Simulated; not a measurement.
# Profile along the Nb–Nb line in Nb3Au (A15, Cr3Si type)

Nb3Au (A15, Cr3Si type)

```yaml
crystal:
  lattice:
    - [5.13905, 0.00000, 0.00000]
    - [0.00000, 5.13905, 0.00000]
    - [0.00000, 0.00000, 5.13905]
  atoms:
    - { symbol: Nb, position: [0.50000, 0.25000, 0.00000] }
    - { symbol: Nb, position: [0.50000, 0.75000, 0.00000] }
    - { symbol: Nb, position: [0.25000, 0.00000, 0.50000] }
    - { symbol: Nb, position: [0.75000, 0.00000, 0.50000] }
    - { symbol: Nb, position: [0.00000, 0.50000, 0.25000] }
    - { symbol: Nb, position: [0.00000, 0.50000, 0.75000] }
    - { symbol: Au, position: [0.50000, 0.50000, 0.50000] }
    - { symbol: Au, position: [0.00000, 0.00000, 0.00000] }
```

Fields along a shortest Nb–Nb line of a {100} plane (2.57 Å), from Nb to Nb, interpolated on the slice's grid (step about 0.2 Å). All values below come from LDA (plane waves to 420 eV, PAW, scalar-relativistic). k mesh 9×9×9. Near the nuclei the fields are pseudised (PAW); where an atom keeps semicore shells as valence, they peak there. Nb3Au is run without spin polarisation. Nb3Au was relaxed with its symmetry unable to fall. Spin-orbit coupling is left out, though Au is heavy.

```csv
distance from Nb (Å),valence electron density (e/Å³),electron localisation function
0.00,4.33,x
0.26,5.08,x
0.51,4.33,0.75
0.77,1.96,0.67
1.03,0.72,0.37
1.28,0.49,0.29
1.54,0.72,0.37
1.80,1.96,0.67
2.06,4.33,0.75
2.31,5.08,x
2.57,4.33,x
```

x: too close to a nucleus for the ELF to mean much.

Density on the Nb–Nb line (2.57 Å) at its midpoint: 0.49 e/Å³. ELF at that point: 0.29.
